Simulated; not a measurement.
Values for one crystal, relaxed and computed with DFT-r²SCAN with PAW potentials; other levels are named.

| Property | Result |
|---|---|
| Volume per atom | 27.10 Å³ |
| Electronic character | metallic (no gap) |
| Formation energy from the elements (no fitted shifts) | -0.86 eV/atom |
| Density of states at the Fermi level | 0.11 states/eV per atom (mean over ±0.08 eV) |

### Question
Which compound is it?
A. Nb2GaC, P6_3/mmc (Nb on 4f, Ga on 2d, C on 2a)
B. NbMoO4, Cmmm (Nb on 2c, Mo on 2a, O on 4h, O on 4i)
C. Ti10Ga3Sb3, P-62m (Pearson symbol hP16)
D. EuAgSb, P6_3/mmc (Sb on 2c, Eu on 2a, Ag on 2d)

### Answer
D, EuAgSb, P6_3/mmc (Sb on 2c, Eu on 2a, Ag on 2d)

The workflow started from an entry of the Crystallography Open Database (COD). Its standing as an ambient phase is unchecked. The cell was relaxed with r²SCAN under the symmetry of its start; whether a distortion lowers the energy is not shown. Spin order of the final state: ferromagnetic, the only order run, not a proven ground state. The 4f shell is in the valence, and the state reached may lie above the lowest one. Other orbital occupations within this spin state were not tried. No Hubbard U is applied. The references are the lowest solids computed at this level, not always the standard phases. Spin–orbit coupling is left out wherever it is not named.

Potentials: the later of the program's two PAW sets.
